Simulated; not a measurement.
Input:

Input:
```yaml
crystal:
  lattice:
    - [-2.4208833853, 2.4208833853, 8.4711843649]
    - [2.4208833853, -2.4208833853, 8.4711843649]
    - [2.4208833853, 2.4208833853, -8.4711843649]
  atoms:
    - { symbol: Ca, position: [0.6741102376, 0.6741102376, 0.0] }
    - { symbol: Ca, position: [0.3258897624, 0.3258897624, 0.0] }
    - { symbol: Ca, position: [0.0, 0.5, 0.5] }
    - { symbol: Ca, position: [0.5, 0.0, 0.5] }
    - { symbol: Bi, position: [0.1362107609, 0.1362107609, 0.0] }
    - { symbol: Bi, position: [0.8637892391, 0.8637892391, 0.0] }
kpoints:
  mp_grid: { grid: [8, 8, 8] }
hamiltonian:
  xc: r2scan
  pseudopotentials: { kind: paw }
scf:
  occupations: { method: gaussian, width: 0.01 }
relax:
  f_tol: 0.01
  max_steps: 60
  cell: { stress_tol: 0.008 }
output: { eigenvalues: true }
```

Output (shortened):

```
basis.fft_grid_basis auto: the FFT boxes are laid along the combinations [[1, 0, 1], [0, 1, 1], [0, 0, 1]] of the cell's own vectors, 4.842, 4.842 and 9.137 Å …
Pseudopotential: Ca, paw, valence charge 10
Pseudopotential: Bi, paw, valence charge 15
Functional definition: r2SCAN
Crystal: 6 atoms, lattice volume = 198.587 Å³
Basis set: ecut = 500 eV, 5039 PW (Γ), FFT grids on a1+a3, a2+a3, a3, exchange–correlation on 144×144×288 points (64 copies of the dense FFT grid, shifted against one another)
Bands: 42, of which v1, the nominal top of the filled ones, is band 35 counted from 1 (34 counted from 0)
Symmetry: 16 space group operations
Space group: I4/mmm (ITA 139), of the structure as read, at distance tolerance 5.8e-5 Å
k-points: 59 of 512
SCF iter   1: F=—  HF=-32114.246534 eV  |F-HF|=—  |Δ(HF+E_count)|=         —  Δρ=5.55e-3  dr2=1.30e-1  dr2_τ=1.40e-2  ethr=1.77e-3  ⟨swp⟩=13.4  Hψ=13419  notcnv=0
preconditioner: auto → Resta (q_TF=auto, 2.293 Å⁻¹)
SCF iter   2: F=—  HF=-32114.407026 eV  |F-HF|=—  |Δ(HF+E_count)|=   1.60e-1  Δρ=3.04e-3  dr2=3.94e-2  dr2_τ=5.16e-4  ethr=1.86e-4  ⟨swp⟩=3.6  Hψ=5140  notcnv=0  defer=132
SCF iter   3: F=—  HF=-32114.400741 eV  |F-HF|=—  |Δ(HF+E_count)|=   6.29e-3  Δρ=6.97e-4  dr2=1.28e-3  dr2_τ=1.40e-4  ethr=5.63e-5  ⟨swp⟩=4.2  Hψ=5350  notcnv=0  defer=132
SCF iter   4: F=—  HF=-32114.401278 eV  |F-HF|=—  |Δ(HF+E_count)|=   5.37e-4  Δρ=1.95e-4  dr2=1.08e-4  dr2_τ=3.90e-6  ethr=1.84e-6  ⟨swp⟩=2.5  Hψ=3997  notcnv=0  defer=132
SCF iter   5: F=—  HF=-32114.401332 eV  |F-HF|=—  |Δ(HF+E_count)|=   5.40e-5  Δρ=4.70e-5  dr2=9.50e-6  dr2_τ=3.23e-7  ethr=1.54e-7  ⟨swp⟩=2.6  Hψ=3699  notcnv=0  defer=132
SCF iter   6: F=—  HF=-32114.401488 eV  |F-HF|=—  |Δ(HF+E_count)|=   1.57e-4  Δρ=1.50e-5  dr2=6.03e-7  dr2_τ=1.95e-8  ethr=1.36e-8  ⟨swp⟩=2.5  Hψ=4207  notcnv=0  defer=132
SCF iter   7: F=—  HF=-32114.401489 eV  |F-HF|=—  |Δ(HF+E_count)|=   4.61e-7  Δρ=5.42e-6  dr2=1.08e-7  dr2_τ=2.31e-9  ethr=1.43e-10  ⟨swp⟩=13.7  Hψ=12526  notcnv=0
SCF iter   8: F=-32114.401489 eV  HF=-32114.401489 eV  |F-HF|=1.20e-10  |Δ(HF+E_count)|=   6.79e-8  Δρ=1.36e-6  dr2=4.95e-9  dr2_τ=2.43e-10  ethr=1.43e-10  ⟨swp⟩=5.1  Hψ=7862  notcnv=0
SCF 1 converged in 8 iterations: F = -32114.401489 eV  dr2 = 4.95e-9
relax step   1: F+E_penalty+E_count = -32114.40148898 eV  Δ(F+E_penalty+E_count) = +0.000e0 eV  max|allowed force component| = 1.020e-2 eV/Å  Δτ_max = 0.0000 Å  P =  0.000 GPa  Ω = 198.587 Å³  (8 SCF iters, dr2 threshold 1.00e-7 eV, accepted)
Crystal: 6 atoms, lattice volume = 198.620 Å³
iter 1 solved again at ethr=2.65e-7 eV; its pass at ethr=3.10e-3 eV (dr2=1.86e-4 eV) is discarded
SCF iter   1: F=—  HF=-32114.400197 eV  |F-HF|=—  |Δ(HF+E_count)|=         —  Δρ=1.78e-4  dr2=2.50e-4  dr2_τ=2.17e-3  ethr=2.65e-7  ⟨swp⟩=3.0  Hψ=12406  notcnv=0
preconditioner: auto → Resta (q_TF=auto, 2.293 Å⁻¹)
SCF iter   2: F=—  HF=-32114.401392 eV  |F-HF|=—  |Δ(HF+E_count)|=   1.19e-3  Δρ=1.02e-4  dr2=2.32e-5  dr2_τ=1.33e-6  ethr=2.65e-7  ⟨swp⟩=2.0  Hψ=4956  notcnv=0
SCF iter   3: F=—  HF=-32114.401389 eV  |F-HF|=—  |Δ(HF+E_count)|=   3.23e-6  Δρ=3.96e-5  dr2=2.69e-6  dr2_τ=2.10e-7  ethr=3.31e-8  ⟨swp⟩=2.0  Hψ=4211  notcnv=0
SCF iter   4: F=—  HF=-32114.401521 eV  |F-HF|=—  |Δ(HF+E_count)|=   1.32e-4  Δρ=9.94e-6  dr2=2.67e-7  dr2_τ=8.51e-9  ethr=3.84e-9  ⟨swp⟩=2.0  Hψ=2935  notcnv=0
SCF iter   5: F=—  HF=-32114.401521 eV  |F-HF|=—  |Δ(HF+E_count)|=   1.82e-8  Δρ=1.86e-6  dr2=1.34e-8  dr2_τ=4.84e-10  ethr=3.81e-10  ⟨swp⟩=2.1  Hψ=4126  notcnv=0
SCF iter   6: F=-32114.401521 eV  HF=-32114.401521 eV  |F-HF|=2.69e-10  |Δ(HF+E_count)|=   4.78e-9  Δρ=5.47e-7  dr2=7.17e-10  dr2_τ=6.68e-11  ethr=9.29e-12  ⟨swp⟩=5.0  Hψ=8925  notcnv=0
SCF 2 converged in 6 iterations: F = -32114.401521 eV  dr2 = 7.17e-10
relax step   2: F+E_penalty+E_count = -32114.40152128 eV  Δ(F+E_penalty+E_count) = -3.229e-5 eV  max|allowed force component| = 8.045e-3 eV/Å  Δτ_max = 0.0039 Å  P = -0.014 GPa  Ω = 198.620 Å³  energy of the carried Pulay correction = -3.776e-6 eV  (6 SCF …
Crystal: 6 atoms, lattice volume = 198.572 Å³
iter 1 solved again at ethr=1.82e-8 eV; its pass at ethr=3.10e-3 eV (dr2=1.27e-5 eV) is discarded
SCF iter   1: F=—  HF=-32114.401271 eV  |F-HF|=—  |Δ(HF+E_count)|=         —  Δρ=5.42e-5  dr2=1.78e-5  dr2_τ=2.09e-4  ethr=1.82e-8  ⟨swp⟩=3.0  Hψ=12066  notcnv=0
preconditioner: auto → Resta (q_TF=auto, 2.293 Å⁻¹)
SCF iter   2: F=—  HF=-32114.401399 eV  |F-HF|=—  |Δ(HF+E_count)|=   1.28e-4  Δρ=3.68e-5  dr2=2.61e-6  dr2_τ=1.05e-7  ethr=1.82e-8  ⟨swp⟩=2.0  Hψ=4543  notcnv=0
SCF iter   3: F=—  HF=-32114.401543 eV  |F-HF|=—  |Δ(HF+E_count)|=   1.44e-4  Δρ=1.46e-5  dr2=3.22e-7  dr2_τ=2.22e-8  ethr=3.72e-9  ⟨swp⟩=2.0  Hψ=3591  notcnv=0
SCF iter   4: F=—  HF=-32114.401543 eV  |F-HF|=—  |Δ(HF+E_count)|=   4.60e-8  Δρ=4.08e-6  dr2=3.97e-8  dr2_τ=8.74e-10  ethr=4.59e-10  ⟨swp⟩=2.0  Hψ=2946  notcnv=0
SCF iter   5: F=—  HF=-32114.401543 eV  |F-HF|=—  |Δ(HF+E_count)|=   2.59e-9  Δρ=7.10e-7  dr2=2.47e-9  dr2_τ=6.92e-11  ethr=5.67e-11  ⟨swp⟩=2.1  Hψ=4117  notcnv=0
SCF iter   6: F=-32114.401543 eV  HF=-32114.401543 eV  |F-HF|=3.64e-12  |Δ(HF+E_count)|=  2.15e-10  Δρ=2.33e-7  dr2=1.30e-10  dr2_τ=1.27e-11  ethr=1.00e-12  ⟨swp⟩=5.1  Hψ=8990  notcnv=0
SCF 3 converged in 6 iterations: F = -32114.401543 eV  dr2 = 1.30e-10
relax step   3: F+E_penalty+E_count = -32114.40154307 eV  Δ(F+E_penalty+E_count) = -2.179e-5 eV  max|allowed force component| = 5.514e-4 eV/Å  Δτ_max = 0.0013 Å  P = -0.003 GPa  Ω = 198.572 Å³  energy of the carried Pulay correction = +1.847e-6 eV  (6 SCF …
Crystal: 6 atoms, lattice volume = 198.572 Å³
iter 1 solved again at ethr=6.80e-7 eV; its pass at ethr=3.10e-3 eV (dr2=4.76e-4 eV) is discarded
SCF iter   1: F=—  HF=-32114.401389 eV  |F-HF|=—  |Δ(HF+E_count)|=         —  Δρ=1.86e-6  dr2=5.55e-9  dr2_τ=1.21e-9  ethr=6.80e-7  ⟨swp⟩=3.8  Hψ=19607  notcnv=0
preconditioner: auto → Resta (q_TF=auto, 2.293 Å⁻¹)
SCF iter   2: F=—  HF=-32114.401543 eV  |F-HF|=—  |Δ(HF+E_count)|=   1.53e-4  Δρ=1.03e-6  dr2=1.86e-9  dr2_τ=1.11e-9  ethr=7.93e-12  ⟨swp⟩=4.1  Hψ=7089  notcnv=0
SCF iter   3: F=—  HF=-32114.401543 eV  |F-HF|=—  |Δ(HF+E_count)|=  3.06e-10  Δρ=6.42e-7  dr2=6.44e-10  dr2_τ=1.43e-10  ethr=2.66e-12  ⟨swp⟩=2.2  Hψ=3187  notcnv=0
SCF iter   4: F=—  HF=-32114.401543 eV  |F-HF|=—  |Δ(HF+E_count)|=  1.42e-10  Δρ=1.52e-7  dr2=4.40e-11  dr2_τ=5.72e-12  ethr=1.00e-12  ⟨swp⟩=2.7  Hψ=4496  notcnv=0
SCF iter   5: F=—  HF=-32114.401543 eV  |F-HF|=—  |Δ(HF+E_count)|=  7.28e-12  Δρ=2.11e-8  dr2=2.17e-12  dr2_τ=8.02e-14  ethr=1.00e-12  ⟨swp⟩=1.0  Hψ=2478  notcnv=0
SCF iter   6: F=-32114.401543 eV  HF=-32114.401543 eV  |F-HF|=1.46e-11  |Δ(HF+E_count)|=  4.00e-11  Δρ=9.80e-9  dr2=3.78e-13  dr2_τ=2.14e-14  ethr=1.00e-12  ⟨swp⟩=6.1  Hψ=9777  notcnv=0
SCF 4 converged in 6 iterations: F = -32114.401543 eV  dr2 = 3.78e-13
relax step   4: F+E_penalty+E_count = -32114.40154255 eV  Δ(F+E_penalty+E_count) = +5.204e-7 eV  max|allowed force component| = 5.493e-4 eV/Å  Δτ_max = 0.0000 Å  P = -0.003 GPa  Ω = 198.572 Å³  stress off target by 5.25e-3 GPa  SCF on the basis re-selected at …
basis re-selected at this cell: Δ(F+E_penalty+E_count) = +5.204e-7 eV, ΔP =  0.000 GPa vs the last step
the relaxation is at rest under the 16 symmetry operations that the run kept from its start: a minimum is not shown …
SCF converged after 6 iterations
Stability not checked: this state was not tested for a lower state beside it, because too few of the mixer's solves of this state at the end of the SCF gave a …
Free energy (F): -32114.401543 eV
Harris-Foulkes:  -32114.401543 eV  (|F-HF|=1.46e-11)
Internal energy: -32114.401543 eV  (E = F + TS)
E sigma→0 (E₀):  -32114.401543 eV
Fermi energy:    8.005571 eV
--- Per-component energies (eV) ---
  E_band       = -879.283112
  E_kinetic    = 1715.665187
  E_local      = -6338.635947  (includes V_loc(G=0)·N_el)
  E_nonlocal   = 1369.601866
  E_hartree    = 2114.882424
  E_xc         = -825.533776
  E_vxc        = -1083.928129  (∫ρ·V_xc dr)
  E_paw        = -24835.115400  (= ΣΔE_a)
  E_vpaw       = -839.702194  (= ΣTr[D̂ρ^β])
  E_aug_tail   = -0.000566  (compensation charges beyond the density's cutoff)
  E_vtau       = 67.951803  (kinetic-family band-sum trace: ∫τ·v_τ [+ j·A + Jᵃ·Aᵃ] dr)
  E_ewald      = -5316.133763
  E_core_change = 0.868433  (= ΣΔE_core)
  E_smearing   =  0.000000  (= −TS)
  E_closure    =  0.000000  (closes the sum)
  Σ components = -32114.401543   (vs F -32114.401543, Δ=0.00e0)
  [band-id]    e_kinetic+e_local+e_nonlocal+2·e_hartree+e_vxc+e_vpaw+e_augmentation_tail+e_vtau = -879.283133   (vs E_band -879.283112, Δ=-2.11e-5)
--- Forces (eV/Å), atoms counted from 1 ---
  atom   1  Ca     0.00000000     0.00000000    -0.00044692
  atom   2  Ca     0.00000000     0.00000000     0.00044692
  atom   3  Ca     0.00000000     0.00000000     0.00000000
  atom   4  Ca     0.00000000     0.00000000     0.00000000
  atom   5  Bi     0.00000000     0.00000000    -0.00054927
  atom   6  Bi     0.00000000     0.00000000     0.00054927
  max |Σ_I F_I| component: 8.46e-18 eV/Å
--- Stress (GPa, compression-positive) ---
       -0.005251       0.000000       0.000000
        0.000000      -0.005251       0.000000
        0.000000       0.000000       0.000220
  P = ⅓ Tr σ = -0.0034 GPa (-0.034 kbar)
--- Band table (eV; the first three rows and the last of 59) ---
  k-point 0: bands = ["-35.6812", "-35.6785", "-35.2233", "-35.1740", "-15.8113", "-15.8113", "-15.7963", "-15.7963", "-15.7953", "-15.7786", "-15.4905", "-15.4905", "-15.3790", "-15.3321", "-15.2268", "-15.2268", "-14.7078", "-14.7072", "-14.7065", …
  k-point 1: bands = ["-35.6809", "-35.6787", "-35.2197", "-35.1775", "-15.8146", "-15.8132", "-15.8050", "-15.7967", "-15.7925", "-15.7776", "-15.4962", "-15.4539", "-15.3767", "-15.3370", "-15.2660", "-15.2213", "-14.7074", "-14.7048", "-14.7048", …
  k-point 2: bands = ["-35.6803", "-35.6790", "-35.2108", "-35.1861", "-15.8177", "-15.8176", "-15.8150", "-15.7978", "-15.7899", "-15.7782", "-15.5137", "-15.3714", "-15.3662", "-15.3559", "-15.3491", "-15.2055", "-14.7070", "-14.7057", "-14.7010", …
  k-point 58: bands = ["-35.6811", "-35.6786", "-35.2233", "-35.1740", "-15.8124", "-15.8124", "-15.8012", "-15.7948", "-15.7948", "-15.7708", "-15.4911", "-15.4911", "-15.3814", "-15.3321", "-15.2266", "-15.2266", "-14.7135", "-14.7071", "-14.7067", …
--- Relaxed structure (3 steps of the walk, 3 accepted, 1 SCFs on fresh bases) ---
  F+E_penalty+E_count = -32114.40154255 eV   max|allowed force component| = 5.493e-4 eV/Å   (the final SCF, on the basis selected at the relaxed cell)
  cell:  # Å, volume = 198.5717 Å³
    - [-2.4206296962514933, 2.4206296962514933, 8.472288383032927]
    - [2.4206296962514933, -2.4206296962514933, 8.472288383032927]
    - [2.4206296962514933, 2.4206296962514933, -8.472288383032927]
  atoms:
    - { symbol: Ca, position: [0.6739397146693274, 0.6739397146693274, 0.0] }
    - { symbol: Ca, position: [0.3260602853306724, 0.3260602853306724, 0.0] }
    - { symbol: Ca, position: [0.0, 0.5, 0.5] }
    - { symbol: Ca, position: [0.5, 0.0, 0.5] }
    - { symbol: Bi, position: [0.13633348435894715, 0.13633348435894715, 0.0] }
    - { symbol: Bi, position: [0.8636665156410529, 0.8636665156410529, 0.0] }
```

Cost: around 80 core-seconds (rough) on shared cores.

The workflow started from a Materials Project entry (that database holds measured and hypothetical structures alike); the Crystallography Open Database files this formula in space group No. 139, but the cells were not matched. Whether it is the stable phase at ambient conditions was not checked. The r²SCAN relaxation kept the symmetry of its start; its stability against distortions is not shown here. Scalar-relativistic: spin–orbit coupling is off unless named, which matters more the heavier the elements.

Potentials: the later of the program's two PAW sets.

The program is a plane-wave DFT code.
